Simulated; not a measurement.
According to DFT-PBEsol with PAW potentials, MgRh in the CsCl type structure (Pm-3m) relaxes to a = 3.083 Å. Its formation energy from the elements is -37 kJ/mol of atoms, with no fitted shifts.

Electronic character: metallic (no gap). Gap from PBEsol with spin–orbit coupling: none (metallic).

The bulk modulus is 127 GPa. The relaxed-ion elastic constants in GPa are C11 = 182, C12 = 99.9, C44 = 82.7. The elastic constants imply a Debye temperature near 400 K. The highest mode at Γ lies at 286 cm^-1.

The workflow started from an entry of the Crystallography Open Database (COD). Whether it is the stable phase at ambient conditions was not checked. Symmetry was held in the PBEsol relaxation; of distortions, only those at the zone centre were tested. The run is not spin-polarised. As this level gives no gap, shear constants depend on the k-mesh and smearing (Fermi–Dirac, 0.1 eV here). As this level gives no gap, phonon frequencies hold no LO–TO term and depend on the k-mesh and smearing (Fermi–Dirac, 0.1 eV here). The references are the lowest solids computed at this level, not always the standard phases. Scalar-relativistic: spin–orbit coupling is off unless named, which matters more the heavier the elements.

Potentials: the later of the program's two PAW sets.
